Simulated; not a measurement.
TiO$_{2}$:
```xyz
12
Lattice="6.0803 1.8650 0.0000 -6.0803 1.8650 0.0000 -1.9052 0.0000 6.2507" Properties=species:S:1:pos:R:3 pbc="T T T"
Ti     2.3436     1.8650     4.4782
Ti    -4.2488     1.8650     1.7724
Ti    -6.2028     1.8650     4.4285
Ti     4.2976     1.8650     1.8222
O     -6.0763     1.8650     2.3128
O      4.1711     1.8650     3.9379
O      0.3382     1.8650     4.4076
O     -2.2435     1.8650     1.8431
O     -4.4610     1.8650     0.0213
O      2.5557     1.8650     6.2293
O      2.2092     1.8650     2.1763
O     -4.1144     1.8650     4.0744
```

Relaxed with PBEsol. Special points in fractions of this cell's reciprocal vectors: Γ (0.000, 0.000, 0.000); C (0.276, 0.276, 0.000); C2 (-0.276, 0.724, 0.000); Y2 (-0.500, 0.500, 0.000); M2 (-0.500, 0.500, 0.500); D (-0.262, 0.738, 0.500); D2 (0.262, 0.262, 0.500); A (0.000, 0.000, 0.500); L2 (0.000, 0.500, 0.500); V2 (0.000, 0.500, 0.000).

Question: List the band energies nearest the valence-band maximum at these points for DFT-PBEsol with PAW potentials.

Answer: In eV from the valence-band maximum; about four levels below and three above (degenerate sets whole), none deeper than 8.9 eV; points with the same levels are listed once.

| k | below | above |
|---|---|---|
| Γ | -0.79 -0.75 -0.35 -0.20 | 2.81 3.18 3.42 |
| C | -0.71 -0.44 -0.29 -0.13 | 3.00 3.33 3.73 |
| Y2 | -0.92 -0.62 -0.40 -0.14 | 2.98 3.01 3.53 |
| M2 | -0.91 -0.38 -0.24 -0.20 | 3.09 3.22 3.35 |
| D | -0.77 -0.47 -0.16 -0.01 | 3.23 3.28 3.53 |
| A | -0.71 -0.63 -0.63 -0.44 | 2.94 3.21 3.37 |
| L2 | -0.70 -0.53 -0.11 -0.02 | 3.27 3.33 3.57 |
| V2 | -0.89 -0.49 -0.23 -0.15 | 3.21 3.27 3.74 |

Space group C2/m. The first step of the workflow began from a Materials Project structure, measured or hypothetical; the Crystallography Open Database copy checked does not list it. It is not the phase usual at ambient conditions (space group No. 61, 136, 141). The PBEsol relaxation kept the symmetry of its start; its stability against distortions is not shown here. The run is not spin-polarised.

Potentials: the earlier of the program's two PAW sets. The files were generated under PBE; for other functionals the program regenerates the frozen cores, and for LDA and PBEsol the local potential too.
